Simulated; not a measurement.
ZnGeN$_{2}$:
```yaml
crystal:
  lattice:
    - [5.44584, 0.00000, 0.00000]
    - [0.00000, 6.40917, 0.00000]
    - [0.00000, 0.00000, 5.18724]
  atoms:
    - { symbol: N, position: [0.06726, 0.11139, 0.35985] }
    - { symbol: N, position: [0.93274, 0.88861, 0.85985] }
    - { symbol: N, position: [0.43274, 0.61139, 0.85985] }
    - { symbol: N, position: [0.56726, 0.38861, 0.35985] }
    - { symbol: Zn, position: [0.08402, 0.62466, 0.99964] }
    - { symbol: Zn, position: [0.91598, 0.37534, 0.49964] }
    - { symbol: Zn, position: [0.41598, 0.12466, 0.49964] }
    - { symbol: Zn, position: [0.58402, 0.87534, 0.99964] }
    - { symbol: Ge, position: [0.07724, 0.12545, 0.99994] }
    - { symbol: Ge, position: [0.92276, 0.87455, 0.49994] }
    - { symbol: Ge, position: [0.42276, 0.62545, 0.49994] }
    - { symbol: Ge, position: [0.57724, 0.37455, 0.99994] }
    - { symbol: N, position: [0.09670, 0.63894, 0.39056] }
    - { symbol: N, position: [0.90330, 0.36106, 0.89056] }
    - { symbol: N, position: [0.40330, 0.13894, 0.89056] }
    - { symbol: N, position: [0.59670, 0.86106, 0.39056] }
```

Relaxed with PBEsol. Special points in fractions of this cell's reciprocal vectors: Γ (0.000, 0.000, 0.000); X (0.500, 0.000, 0.000); S (0.500, 0.500, 0.000); Y (0.000, 0.500, 0.000); Z (0.000, 0.000, 0.500); U (0.500, 0.000, 0.500); R (0.500, 0.500, 0.500); T (0.000, 0.500, 0.500).

### Question
List the band energies nearest the valence-band maximum at these points for PBEsol (plane waves, PAW).

### Answer
In eV from the valence-band maximum; about four levels below and three above (degenerate sets whole), none deeper than 8.9 eV; points with the same levels are listed once.

```csv
k,below,above
Γ,-0.53 -0.10 -0.06 0.00,1.81 4.18 4.93
X,-0.57 -0.57 -0.29 -0.29,4.08 4.08 4.71 4.71
S,-0.76 -0.76 -0.74 -0.74,4.73 4.73 5.13 5.13
Y,-0.64 -0.64 -0.41 -0.41,3.84 3.84 5.06 5.06
Z,-0.45 -0.45 -0.38 -0.38,3.96 3.96 4.24 4.24
U,-0.78 -0.78 -0.78 -0.78,4.20 4.20 4.20 4.20
R,-1.02 -1.02 -0.86 -0.86,4.80 4.80 5.05 5.05
T,-0.95 -0.95 -0.54 -0.54,4.80 4.80 5.20 5.20
```

Space group Pna2_1. The PBEsol relaxation kept the symmetry of its start. Spin–orbit coupling is left out wherever it is not named.

Potentials: the later of the program's two PAW sets.
